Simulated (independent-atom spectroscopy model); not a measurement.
Simulated ion backscattering from a thin film (Rutherford cross sections with L'Ecuyer screening, mean atomic weights, no energy loss or resonances); ideal resolution, and atoms about as light as the ion give no peak. Conditions: 2 MeV ⁴He ions, scattering angle 165°.

**Question.** Which composition gives this spectrum?

```
energy (keV)  relative intensity
        1531                 3.8
        1744               100.0
        1818                46.6
```

In this model the signal per atom, relative to the largest, is 0.163 for the peak at 1531, 0.537 for the peak at 1744, 1.00 for the peak at 1818.

A. HoInCo₄
B. Ho₆InCo₂
C. Ho₈In₃Co
D. Ho₂In₈Co

**Answer.** D. Assignments: 1531 Co, 1744 In, 1818 Ho. Intensity over signal per atom gives Co 3.8/0.163 ≈ 23, In 100.0/0.537 ≈ 190, Ho 46.6/1.00 ≈ 47, in the ratio 1 : 8 : 2.
